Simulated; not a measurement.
Input for the program (plane-wave DFT, PAW):

```yaml
crystal:
  lattice:
    - [3.499, 0.0, 0.0]
    - [0.0, 3.499, 0.0]
    - [0.0, 0.0, 7.857]
  atoms:
    - { symbol: Ta, position: [0.5, 0.0, 0.256] }
    - { symbol: Ta, position: [0.0, 0.5, 0.744] }
    - { symbol: Si, position: [0.0, 0.0, 0.0] }
    - { symbol: Si, position: [0.5, 0.5, 0.0] }
    - { symbol: As, position: [0.5, 0.0, 0.609] }
    - { symbol: As, position: [0.0, 0.5, 0.391] }
basis:
  ecutwfc: 420
kpoints:
  mp_grid: { grid: [10, 10, 6] }
hamiltonian:
  xc: pbesol
scf:
  occupations: { method: gaussian, width: 0.1 }
output:
  forces: true
  stress: true
  eigenvalues: true
  write_density: true
  write_potential: true
  elf: true
  volumetric_format: npy
relax:
  adjacent_minimum: "off"
  f_tol: 0.005
  max_steps: 80
  cell: { stress_tol: 0.05 }
```

Command:
```bash
dft run input.yaml --threads 1 --pin off --max-ram 2560MiB --backend cpu --events-out ev --progress --plain --runs-dir out
```

The calculation used DFT PBEsol, scalar-relativistic, plane waves, PAW.

From the run's log, abridged:

```
Pseudopotentials: kind: paw
Pseudopotential: Ta, paw, valence charge 13, recommended cutoff 420 eV (normal)
Pseudopotential: Si, paw, valence charge 4, recommended cutoff 420 eV (normal)
Pseudopotential: As, paw, valence charge 15, recommended cutoff 420 eV (normal)
Functional definition: PBEsol
Crystal: 6 atoms, lattice volume = 96.193 Å³
Basis set: ecut = 420 eV, 1887 PW (Γ), exchange–correlation on 48×48×108 points (8 copies of the dense FFT grid, shifted against one another)
Bands: 39, of which v1, the nominal top of the filled ones, is band 32 counted from 1 (31 counted from 0)
Symmetry: 16 space group operations
Space group: P4/nmm (ITA 129), of the structure as read, at distance tolerance 4.6e-5 Å
k-points: 84 of 600
Initial density: superposition of atomic densities (neutral atoms: chi_scale 0, normalization atom), corrected by the library's trained network
Initial wavefunctions: pseudopotential atomic-orbital guess
Functional: x = pbesol(κ = 0.804, μ = 0.12345679), c = pbesol(β = 0.046)
SCF iter   1: F=—  HF=-30485.580598 eV  |F-HF|=—  |Δ(HF+E_count)|=         —  Δρ=4.98e-3  dr2=7.42e-2  ethr=1.77e-3  ⟨swp⟩=6.2  Hψ=13539  notcnv=0
SCF iter   2: F=—  HF=-30485.576352 eV  |F-HF|=—  |Δ(HF+E_count)|=   4.25e-3  Δρ=2.79e-3  dr2=2.40e-2  ethr=1.16e-4  ⟨swp⟩=1.0  Hψ=3949  notcnv=0
SCF iter   3: F=—  HF=-30485.574537 eV  |F-HF|=—  |Δ(HF+E_count)|=   1.82e-3  Δρ=5.81e-4  dr2=1.76e-3  ethr=3.76e-5  ⟨swp⟩=2.0  Hψ=3549  notcnv=0
SCF iter   4: F=—  HF=-30485.574234 eV  |F-HF|=—  |Δ(HF+E_count)|=   3.03e-4  Δρ=2.46e-4  dr2=1.87e-4  ethr=2.75e-6  ⟨swp⟩=2.3  Hψ=5552  notcnv=0
SCF iter   5: F=—  HF=-30485.574209 eV  |F-HF|=—  |Δ(HF+E_count)|=   2.53e-5  Δρ=1.20e-4  dr2=1.09e-5  ethr=2.92e-7  ⟨swp⟩=2.4  Hψ=5682  notcnv=0
SCF iter   6: F=—  HF=-30485.574306 eV  |F-HF|=—  |Δ(HF+E_count)|=   9.71e-5  Δρ=2.62e-5  dr2=8.39e-7  ethr=1.70e-8  ⟨swp⟩=2.0  Hψ=5589  notcnv=0
SCF iter   7: F=—  HF=-30485.574306 eV  |F-HF|=—  |Δ(HF+E_count)|=   1.75e-7  Δρ=6.34e-6  dr2=1.59e-7  ethr=1.56e-10  ⟨swp⟩=13.0  Hψ=22810  notcnv=0
SCF iter   8: F=-30485.574306 eV  HF=-30485.574306 eV  |F-HF|=1.03e-9  |Δ(HF+E_count)|=   1.66e-8  Δρ=1.39e-6  dr2=2.49e-9  ethr=1.56e-10  ⟨swp⟩=7.8  Hψ=18151  notcnv=0
SCF 1 converged in 8 iterations: F = -30485.574306 eV  dr2 = 2.49e-9
relax step   1: F+E_penalty+E_count = -30485.57430592 eV  Δ(F+E_penalty+E_count) = +0.000e0 eV  max|allowed force component| = 1.699e-1 eV/Å  Δτ_max = 0.0000 Å  P = -2.456 GPa  Ω = 96.193 Å³  (8 SCF iters, dr2 threshold 1.00e-7 eV, accepted)
Crystal: 6 atoms, lattice volume = 94.044 Å³
Basis set: ecut = 420 eV, 1831 PW (Γ), exchange–correlation on 48×48×108 points (8 copies of the dense FFT grid, shifted against one another)
Initial density: handed on by an earlier stage of this run
Initial wavefunctions: those handed on with the density
SCF iter   1: F=—  HF=-30485.594231 eV  |F-HF|=—  |Δ(HF+E_count)|=         —  Δρ=3.84e-3  dr2=7.46e-2  ethr=1.17e-4  ⟨swp⟩=1.0  Hψ=15077  notcnv=0
SCF iter   2: F=—  HF=-30485.586790 eV  |F-HF|=—  |Δ(HF+E_count)|=   7.44e-3  Δρ=1.99e-3  dr2=2.70e-2  ethr=1.17e-4  ⟨swp⟩=1.1  Hψ=3286  notcnv=0
SCF iter   3: F=—  HF=-30485.583138 eV  |F-HF|=—  |Δ(HF+E_count)|=   3.65e-3  Δρ=5.26e-4  dr2=1.78e-3  ethr=4.21e-5  ⟨swp⟩=2.0  Hψ=3639  notcnv=0
SCF iter   4: F=—  HF=-30485.582853 eV  |F-HF|=—  |Δ(HF+E_count)|=   2.85e-4  Δρ=2.62e-4  dr2=1.07e-4  ethr=2.79e-6  ⟨swp⟩=2.0  Hψ=5792  notcnv=0
SCF iter   5: F=—  HF=-30485.582883 eV  |F-HF|=—  |Δ(HF+E_count)|=   3.05e-5  Δρ=1.05e-4  dr2=1.72e-5  ethr=1.67e-7  ⟨swp⟩=2.0  Hψ=5771  notcnv=0
SCF iter   6: F=—  HF=-30485.582880 eV  |F-HF|=—  |Δ(HF+E_count)|=   3.73e-6  Δρ=2.37e-5  dr2=6.80e-7  ethr=2.69e-8  ⟨swp⟩=2.1  Hψ=4058  notcnv=0
SCF iter   7: F=-30485.582880 eV  HF=-30485.582880 eV  |F-HF|=8.44e-9  |Δ(HF+E_count)|=   1.14e-7  Δρ=4.40e-6  dr2=2.03e-8  ethr=9.37e-10  ⟨swp⟩=10.1  Hψ=24107  notcnv=0
SCF 2 converged in 7 iterations: F = -30485.582880 eV  dr2 = 2.03e-8
relax step   2: F+E_penalty+E_count = -30485.58287962 eV  Δ(F+E_penalty+E_count) = -8.574e-3 eV  max|allowed force component| = 1.199e-1 eV/Å  Δτ_max = 0.0273 Å  P = +1.684 GPa  Ω = 94.044 Å³  energy of the carried Pulay correction = +5.445e-4 eV  (7 SCF iters, dr2 threshold 6.00e-7 eV, accepted)
Crystal: 6 atoms, lattice volume = 94.790 Å³
Basis set: ecut = 420 eV, 1847 PW (Γ), exchange–correlation on 48×48×108 points (8 copies of the dense FFT grid, shifted against one another)
SCF iter   1: F=—  HF=-30485.590151 eV  |F-HF|=—  |Δ(HF+E_count)|=         —  Δρ=1.58e-3  dr2=5.82e-3  ethr=8.52e-6  ⟨swp⟩=2.0  Hψ=14392  notcnv=0
SCF iter   2: F=—  HF=-30485.589320 eV  |F-HF|=—  |Δ(HF+E_count)|=   8.31e-4  Δρ=8.25e-4  dr2=1.78e-3  ethr=8.52e-6  ⟨swp⟩=1.7  Hψ=3369  notcnv=0
SCF iter   3: F=—  HF=-30485.588959 eV  |F-HF|=—  |Δ(HF+E_count)|=   3.61e-4  Δρ=2.18e-4  dr2=1.88e-4  ethr=2.78e-6  ⟨swp⟩=2.5  Hψ=5063  notcnv=0
SCF iter   4: F=—  HF=-30485.589002 eV  |F-HF|=—  |Δ(HF+E_count)|=   4.29e-5  Δρ=7.80e-5  dr2=9.50e-6  ethr=2.94e-7  ⟨swp⟩=2.0  Hψ=5796  notcnv=0
SCF iter   5: F=—  HF=-30485.588999 eV  |F-HF|=—  |Δ(HF+E_count)|=   3.06e-6  Δρ=3.55e-5  dr2=1.23e-6  ethr=1.48e-8  ⟨swp⟩=2.0  Hψ=5787  notcnv=0
SCF iter   6: F=-30485.588998 eV  HF=-30485.588998 eV  |F-HF|=2.53e-8  |Δ(HF+E_count)|=   2.35e-7  Δρ=6.95e-6  dr2=5.82e-8  ethr=9.37e-10  ⟨swp⟩=10.0  Hψ=23385  notcnv=0
SCF 3 converged in 6 iterations: F = -30485.588998 eV  dr2 = 5.82e-8
relax step   3: F+E_penalty+E_count = -30485.58899838 eV  Δ(F+E_penalty+E_count) = -6.119e-3 eV  max|allowed force component| = 4.853e-2 eV/Å  Δτ_max = 0.0183 Å  P = +0.073 GPa  Ω = 94.790 Å³  energy of the carried Pulay correction = +3.542e-4 eV  (6 SCF iters, dr2 threshold 6.00e-7 eV, accepted)
Crystal: 6 atoms, lattice volume = 94.804 Å³
SCF iter   1: F=—  HF=-30485.589667 eV  |F-HF|=—  |Δ(HF+E_count)|=         —  Δρ=7.63e-4  dr2=3.29e-3  ethr=5.06e-6  ⟨swp⟩=1.8  Hψ=12226  notcnv=0
SCF iter   2: F=—  HF=-30485.589395 eV  |F-HF|=—  |Δ(HF+E_count)|=   2.72e-4  Δρ=4.34e-4  dr2=1.30e-3  ethr=5.06e-6  ⟨swp⟩=1.0  Hψ=3276  notcnv=0
SCF iter   3: F=—  HF=-30485.589225 eV  |F-HF|=—  |Δ(HF+E_count)|=   1.70e-4  Δρ=1.05e-4  dr2=4.12e-5  ethr=2.04e-6  ⟨swp⟩=2.0  Hψ=3876  notcnv=0
SCF iter   4: F=—  HF=-30485.589300 eV  |F-HF|=—  |Δ(HF+E_count)|=   7.45e-5  Δρ=7.10e-5  dr2=6.06e-6  ethr=6.44e-8  ⟨swp⟩=2.0  Hψ=5786  notcnv=0
SCF iter   5: F=—  HF=-30485.589298 eV  |F-HF|=—  |Δ(HF+E_count)|=   1.67e-6  Δρ=1.32e-5  dr2=4.54e-7  ethr=9.47e-9  ⟨swp⟩=2.3  Hψ=5046  notcnv=0
SCF iter   6: F=-30485.589298 eV  HF=-30485.589298 eV  |F-HF|=1.39e-8  |Δ(HF+E_count)|=   3.92e-8  Δρ=5.03e-6  dr2=2.79e-8  ethr=4.89e-10  ⟨swp⟩=9.6  Hψ=21569  notcnv=0
SCF 4 converged in 6 iterations: F = -30485.589298 eV  dr2 = 2.79e-8
relax step   4: F+E_penalty+E_count = -30485.58929814 eV  Δ(F+E_penalty+E_count) = -2.998e-4 eV  max|allowed force component| = 8.299e-2 eV/Å  Δτ_max = 0.0079 Å  P = +0.078 GPa  Ω = 94.804 Å³  energy of the carried Pulay correction = +3.506e-4 eV  (6 SCF iters, dr2 threshold 3.13e-7 eV, accepted)
Crystal: 6 atoms, lattice volume = 94.882 Å³
Basis set: ecut = 420 eV, 1839 PW (Γ), exchange–correlation on 48×48×108 points (8 copies of the dense FFT grid, shifted against one another)
SCF iter   1: F=—  HF=-30485.589721 eV  |F-HF|=—  |Δ(HF+E_count)|=         —  Δρ=3.73e-4  dr2=9.60e-4  ethr=1.49e-6  ⟨swp⟩=1.4  Hψ=11970  notcnv=0
SCF iter   2: F=—  HF=-30485.589652 eV  |F-HF|=—  |Δ(HF+E_count)|=   6.94e-5  Δρ=2.24e-4  dr2=3.98e-4  ethr=1.49e-6  ⟨swp⟩=1.0  Hψ=3276  notcnv=0
SCF iter   3: F=—  HF=-30485.589679 eV  |F-HF|=—  |Δ(HF+E_count)|=   2.72e-5  Δρ=5.41e-5  dr2=1.11e-5  ethr=6.22e-7  ⟨swp⟩=2.0  Hψ=3781  notcnv=0
SCF iter   4: F=—  HF=-30485.589675 eV  |F-HF|=—  |Δ(HF+E_count)|=   3.85e-6  Δρ=3.74e-5  dr2=1.33e-6  ethr=1.73e-8  ⟨swp⟩=2.0  Hψ=5795  notcnv=0
SCF iter   5: F=-30485.589675 eV  HF=-30485.589675 eV  |F-HF|=1.16e-7  |Δ(HF+E_count)|=   3.03e-7  Δρ=6.95e-6  dr2=1.54e-7  ethr=6.73e-10  ⟨swp⟩=9.9  Hψ=22525  notcnv=0
SCF 5 converged in 5 iterations: F = -30485.589675 eV  dr2 = 1.54e-7
relax step   5: F+E_penalty+E_count = -30485.58967451 eV  Δ(F+E_penalty+E_count) = -3.764e-4 eV  max|allowed force component| = 3.505e-3 eV/Å  Δτ_max = 0.0032 Å  P = -0.051 GPa  Ω = 94.882 Å³  energy of the carried Pulay correction = +3.306e-4 eV  (5 SCF iters, dr2 threshold 4.30e-7 eV, accepted)
Crystal: 6 atoms, lattice volume = 94.853 Å³
SCF iter   1: F=—  HF=-30485.589608 eV  |F-HF|=—  |Δ(HF+E_count)|=         —  Δρ=3.49e-5  dr2=3.53e-6  ethr=5.17e-9  ⟨swp⟩=2.0  Hψ=14069  notcnv=0
SCF iter   2: F=—  HF=-30485.589688 eV  |F-HF|=—  |Δ(HF+E_count)|=   8.02e-5  Δρ=1.64e-5  dr2=9.54e-7  ethr=5.17e-9  ⟨swp⟩=2.0  Hψ=3613  notcnv=0
SCF iter   3: F=—  HF=-30485.589688 eV  |F-HF|=—  |Δ(HF+E_count)|=   1.55e-7  Δρ=5.75e-6  dr2=1.24e-7  ethr=1.49e-9  ⟨swp⟩=2.0  Hψ=3856  notcnv=0
SCF iter   4: F=-30485.589688 eV  HF=-30485.589688 eV  |F-HF|=1.10e-8  |Δ(HF+E_count)|=   1.62e-8  Δρ=2.35e-6  dr2=8.84e-9  ethr=1.56e-11  ⟨swp⟩=6.0  Hψ=19585  notcnv=0
SCF 6 converged in 4 iterations: F = -30485.589688 eV  dr2 = 8.84e-9
relax step   6: F+E_penalty+E_count = -30485.58968816 eV  Δ(F+E_penalty+E_count) = -1.365e-5 eV  max|allowed force component| = 3.493e-4 eV/Å  Δτ_max = 0.0002 Å  P = +0.000 GPa  Ω = 94.853 Å³  energy of the carried Pulay correction = +3.380e-4 eV  (4 SCF iters, dr2 threshold 1.00e-8 eV, accepted)
Initial wavefunctions: pseudopotential atomic-orbital guess (no wavefunctions were taken with the density)
SCF iter   1: F=—  HF=-30485.589296 eV  |F-HF|=—  |Δ(HF+E_count)|=         —  Δρ=1.62e-5  dr2=3.49e-8  ethr=6.70e-7  ⟨swp⟩=2.6  Hψ=20455  notcnv=0
SCF iter   2: F=—  HF=-30485.589377 eV  |F-HF|=—  |Δ(HF+E_count)|=   8.10e-5  Δρ=9.34e-6  dr2=2.55e-8  ethr=5.45e-11  ⟨swp⟩=3.1  Hψ=6966  notcnv=0
SCF iter   3: F=—  HF=-30485.589377 eV  |F-HF|=—  |Δ(HF+E_count)|=   5.53e-9  Δρ=4.22e-6  dr2=7.12e-9  ethr=3.98e-11  ⟨swp⟩=1.0  Hψ=3276  notcnv=0
SCF iter   4: F=—  HF=-30485.589377 eV  |F-HF|=—  |Δ(HF+E_count)|=  3.09e-10  Δρ=4.88e-7  dr2=4.18e-10  ethr=1.11e-11  ⟨swp⟩=2.4  Hψ=5936  notcnv=0
SCF iter   5: F=-30485.589377 eV  HF=-30485.589377 eV  |F-HF|=5.09e-11  |Δ(HF+E_count)|=  3.64e-11  Δρ=1.42e-7  dr2=5.42e-11  ethr=1.00e-12  ⟨swp⟩=4.9  Hψ=17585  notcnv=0
SCF 7 converged in 5 iterations: F = -30485.589377 eV  dr2 = 5.42e-11
SCF converged after 5 iterations
Free energy (F): -30485.589377 eV
Harris-Foulkes:  -30485.589377 eV  (|F-HF|=5.09e-11)
Internal energy: -30485.581770 eV  (E = F + TS)
E sigma→0 (E₀):  -30485.585574 eV
Entropy (-TS):   -0.007608 eV (-1.268 meV/atom)
Fermi energy:    15.788761 eV
--- Per-component energies (eV) ---
  E_band       = -546.469768
  E_kinetic    = 1031.838306
  E_local      = -5406.832864  (includes V_loc(G=0)·N_el)
  E_nonlocal   = -1248.798227
  E_hartree    = 2761.807926
  E_xc         = -707.633016
  E_vxc        = -669.021963  (∫ρ·V_xc dr)
  E_paw        = -21131.441020  (= ΣΔE_a)
  E_vpaw       = 222.728524  (= ΣTr[D̂ρ^β])
  E_aug_tail   = 0.000320  (compensation charges beyond the density's cutoff)
  E_ewald      = -5786.946466
  E_core_change = 2.423272  (= ΣΔE_core)
  E_smearing   = -0.007608  (= −TS)
--- Forces (eV/Å), atoms counted from 1 ---
  atom   1  Ta     0.00000000     0.00000000     0.00038123
  atom   2  Ta     0.00000000     0.00000000    -0.00038123
  atom   3  Si     0.00000000     0.00000000     0.00000000
  atom   4  Si     0.00000000     0.00000000     0.00000000
  atom   5  As     0.00000000     0.00000000     0.00007424
  atom   6  As     0.00000000     0.00000000    -0.00007424
--- Stress (GPa, compression-positive) ---
       -0.004626       0.000000       0.000000
        0.000000      -0.004626       0.000000
        0.000000       0.000000      -0.000547
  P = ⅓ Tr σ = -0.0033 GPa (-0.033 kbar)
--- Band table (eV; the first three rows and the last of 84) ---
  k-point 0: bands = ["-52.2978", "-52.2976", "-20.0795", "-20.0720", "-20.0691", "-20.0691", "-20.0609", "-20.0548", "-20.0548", "-20.0529", "-20.0491", "-20.0483", "-18.8623", "-18.8289", "-18.8289", "-18.8220", "-18.8220", "-18.8199", "1.4209", "3.5670", "4.3312", "10.3283", "10.7344", "11.9131", "12.1335", "12.1335", "12.8647", "13.5157", "13.5157", "14.6840", "15.2983", "15.2983", "16.2281", "16.8916", "17.1356", "17.1507", "17.6972", "17.6972", "19.6805"]
  k-point 1: bands = ["-52.2978", "-52.2976", "-20.0795", "-20.0720", "-20.0691", "-20.0691", "-20.0610", "-20.0548", "-20.0548", "-20.0529", "-20.0491", "-20.0483", "-18.8602", "-18.8287", "-18.8287", "-18.8222", "-18.8222", "-18.8220", "1.4783", "3.2562", "4.6432", "9.7592", "11.3911", "11.9366", "12.1780", "12.1780", "12.8195", "13.3719", "13.3719", "14.8561", "15.4928", "15.4928", "15.8148", "16.9052", "17.1200", "17.2649", "17.6169", "17.6169", "18.9127"]
  k-point 2: bands = ["-52.2977", "-52.2976", "-20.0796", "-20.0720", "-20.0691", "-20.0691", "-20.0609", "-20.0548", "-20.0548", "-20.0529", "-20.0491", "-20.0483", "-18.8551", "-18.8283", "-18.8283", "-18.8270", "-18.8226", "-18.8226", "1.6251", "2.8216", "5.0613", "9.2128", "11.9907", "12.2120", "12.2940", "12.2940", "12.7235", "13.0971", "13.0971", "14.8385", "15.4798", "15.8912", "15.8912", "16.9411", "17.0803", "17.4034", "17.4034", "17.5268", "17.8717"]
  k-point 83: bands = ["-52.2902", "-52.2902", "-20.0837", "-20.0837", "-20.0795", "-20.0795", "-20.0623", "-20.0623", "-20.0505", "-20.0505", "-20.0428", "-20.0428", "-18.9403", "-18.9403", "-18.9330", "-18.9330", "-18.7987", "-18.7987", "4.7867", "4.7867", "7.9390", "7.9390", "8.7745", "8.7745", "9.5628", "9.5628", "12.8323", "12.8323", "12.9832", "12.9832", "13.0513", "13.0513", "16.6012", "16.6012", "18.6558", "18.6558", "18.8808", "18.8808", "19.6611"]
--- Relaxed structure (6 steps of the walk, 6 accepted, 1 SCFs on fresh bases) ---
  F+E_penalty+E_count = -30485.58937732 eV   max|allowed force component| = 3.812e-4 eV/Å   (the final SCF, on the basis selected at the relaxed cell)
  cell:  # Å, volume = 94.8534 Å³
    - [3.47778736, 0.0, 0.0]
    - [0.0, 3.47778736, 0.0]
    - [0.0, 0.0, 7.84236188]
  atoms:
    - { symbol: Ta, position: [0.49999999, 0.0, 0.25467848] }
    - { symbol: Ta, position: [0.0, 0.49999999, 0.74532151] }
    - { symbol: Si, position: [0.0, 0.0, 0.0] }
    - { symbol: Si, position: [0.49999999, 0.49999999, 0.0] }
    - { symbol: As, position: [0.49999999, 0.0, 0.61088700] }
    - { symbol: As, position: [0.0, 0.49999999, 0.38911299] }
```

The relaxation met its thresholds.

It took 43 s on 1 thread of AMD EPYC 9R45 96-Core Processor (Zen 5) (shared host), peak memory 0.6 GiB.

Spin–orbit coupling is left out, which can shift energies with elements as heavy as these.